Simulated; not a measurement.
Formation energy from PBE minus that from PBEsol (eV/atom), each on its own relaxed cell (plane waves, PAW; no spin–orbit coupling, no Hubbard U), over 33 phases of the class «nitrides»: what sign and size do you expect?

Mean 0.14 eV/atom, median 0.14 eV/atom, mean absolute 0.14 eV/atom; eight in ten lie between 0.08 and 0.20 eV/atom, and 100 % are above zero.

Some cases that may be named, with their rank among the 33 from the lowest: K2FeCoC6N6, Fm-3m (Pearson symbol cF64) 0.01 eV/atom (rank 1; a cyanide rather than a true nitride, run with low-spin Co, about 0.8 μB); Fe4N, Pm-3m (Fe on 3c, Fe on 1a, N on 1b) 0.07 eV/atom (rank 3; the moments of Fe on 3c are 2.3 μB with PBE but 1.6 μB with PBEsol, so the magnetic states differ too); La2WN4, I4/mmm (La on 4e, W on 2a, N on 4e, N on 4c) 0.14 eV/atom (rank 15); AlBN2, chalcopyrite 0.14 eV/atom (rank 16); ZrN, rock salt 0.20 eV/atom (rank 30); NbN, rock salt 0.21 eV/atom (rank 33).

The phases are those computed here (of each formula those with measured values and the lowest at some level), not a balanced benchmark, and neither functional is the truth. Pairs that end in unlike spin orders or unlike minima (c/a over 6 % apart, 30 % for weakly bound crystals), magnets with 4f shells, solids of gases and phases set aside for tests are left out.

3 of the phases carry moments, in the orders computed and without U.

Spin orders computed, not proven ground states: K2FeCoC6N6, Fm-3m (Pearson symbol cF64) with PBE ferromagnetic; K2FeCoC6N6, Fm-3m (Pearson symbol cF64) with PBEsol ferromagnetic; Fe4N, Pm-3m (Fe on 3c, Fe on 1a, N on 1b) with PBE ferromagnetic; Fe4N, Pm-3m (Fe on 3c, Fe on 1a, N on 1b) with PBEsol ferromagnetic. Typed or built starts, not in the databases checked: AlBN2, chalcopyrite; La2WN4, I4/mmm (La on 4e, W on 2a, N on 4e, N on 4c). Standing as an ambient phase not checked: K2FeCoC6N6, Fm-3m (Pearson symbol cF64); Fe4N, Pm-3m (Fe on 3c, Fe on 1a, N on 1b). Began spin-polarised and lost the moments: La2WN4, I4/mmm (La on 4e, W on 2a, N on 4e, N on 4c) with PBE; La2WN4, I4/mmm (La on 4e, W on 2a, N on 4e, N on 4c) with PBEsol. Unstable at this level: NbN, rock salt with PBE. All cells were relaxed under the symmetry of their starts (and spin orders); stability against distortions was not tested throughout. Named crystals with no word on spin ran without spin polarisation. Spin–orbit coupling is left out wherever it is not named.

Potentials: the later of the program's two PAW sets.

The program is a plane-wave DFT code.

Formation energies count from the lowest solids of the elements computed at the same level, not from gases.
